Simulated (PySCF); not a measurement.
A molecule has these computed properties:

```
Item                                                                                                 Value
----------------------------------------------------------------------------------------------  ----------
highest occupied level (PBE0/def2-TZVPD, PySCF; gas phase, geometry B3LYP-D3(BJ)/def2-SVP)       -14.49 eV
orbital gap (PBE/def2-TZVPD, PySCF; gas phase, geometry B3LYP-D3(BJ)/def2-SVP)                     3.45 eV
highest occupied level (PBE/def2-TZVPD, PySCF; gas phase, geometry B3LYP-D3(BJ)/def2-SVP)        -13.16 eV
mean static polarisability (PBE0/def2-TZVPD, PySCF; gas phase, geometry B3LYP-D3(BJ)/def2-SVP)  72.2 bohr³
orbital gap (PBE0/def2-TZVPD, PySCF; gas phase, geometry B3LYP-D3(BJ)/def2-SVP)                    5.52 eV
mean static polarisability (PBE/def2-TZVPD, PySCF; gas phase, geometry B3LYP-D3(BJ)/def2-SVP)   75.4 bohr³
```

Question: Identify it.
A) ClOTi+ (SMILES [O]=[Ti+][Cl])
B) Cl3Hf+ (SMILES [Cl][Hf+]([Cl])[Cl])
C) F3Hf+ (SMILES [F][Hf+]([F])[F])
D) BeClF (SMILES [F][Be][Cl])

Answer: B, Cl3Hf+ (SMILES [Cl][Hf+]([Cl])[Cl]). The others differ: BeClF (SMILES [F][Be][Cl]) has mean static polarisability 29.2 bohr³ (PBE/def2-TZVPD, PySCF; gas phase, geometry PBE-D3(BJ)/def2-TZVP) and orbital gap 7.00 eV (PBE/def2-TZVPD, PySCF; gas phase, geometry PBE-D3(BJ)/def2-TZVP); F3Hf+ (SMILES [F][Hf+]([F])[F]) has mean static polarisability 28.8 bohr³ (PBE/def2-TZVPD, PySCF; gas phase, geometry PBE0-D3(BJ)/def2-TZVP) and orbital gap 5.74 eV (PBE/def2-TZVPD, PySCF; gas phase, geometry PBE0-D3(BJ)/def2-TZVP); ClOTi+ (SMILES [O]=[Ti+][Cl]) has mean static polarisability 36.4 bohr³ (PBE/def2-TZVPD, PySCF; gas phase, geometry PBE0-D3(BJ)/def2-TZVP) and orbital gap 2.73 eV (PBE/def2-TZVPD, PySCF; gas phase, geometry PBE0-D3(BJ)/def2-TZVP).
